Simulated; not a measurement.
This run works on a proposed trial structure, not on a known crystal.

Input and command of a plane-wave DFT calculation:

```yaml
crystal:
  lattice:
    - [3.1733863784, 0.0, 0.0]
    - [0.0, 3.1930375317, 0.0]
    - [0.0, 0.0, 16.1761934927]
  atoms:
    - { symbol: Ta, position: [0.5, 0.0, 0.4505343423] }
    - { symbol: Ta, position: [0.0, 0.5, 0.5494656577] }
    - { symbol: Ta, position: [0.5, 0.0, 0.652432232] }
    - { symbol: Ta, position: [0.0, 0.5, 0.347567768] }
    - { symbol: In, position: [0.0, 0.5, 0.7723866663] }
    - { symbol: In, position: [0.5, 0.0, 0.2276133337] }
    - { symbol: In, position: [0.5, 0.5, 0.0686749714] }
    - { symbol: In, position: [0.0, 0.0, 0.9313250286] }
basis:
  ecutwfc: 420
kpoints:
  mp_grid: { grid: [10, 10, 2] }
hamiltonian:
  xc: pbe
scf:
  occupations: { method: gaussian, width: 0.1 }
output:
  forces: true
  stress: true
  eigenvalues: true
relax:
  adjacent_minimum: "off"
  f_tol: 0.01
  max_steps: 30
  cell: { stress_tol: 0.1, fix: [volume] }
```

```bash
dft run input.yaml --threads 1 --pin off --max-ram 2560MiB --backend cpu --events-out ev --progress --plain --runs-dir out
```

Processor: Intel(R) Xeon(R) Processor @ 2.50GHz (Skylake/Cascade Lake), 1 thread, on a host shared with other jobs.

**Question.** How long does it run, and how much memory does it take?

**Answer.** About 7.4 min, peak memory 0.81 GiB. It solves 63 bands at 72 k points (after reduction by symmetry) with about 3219 plane waves, in 43 SCF iterations over 6 ionic steps.
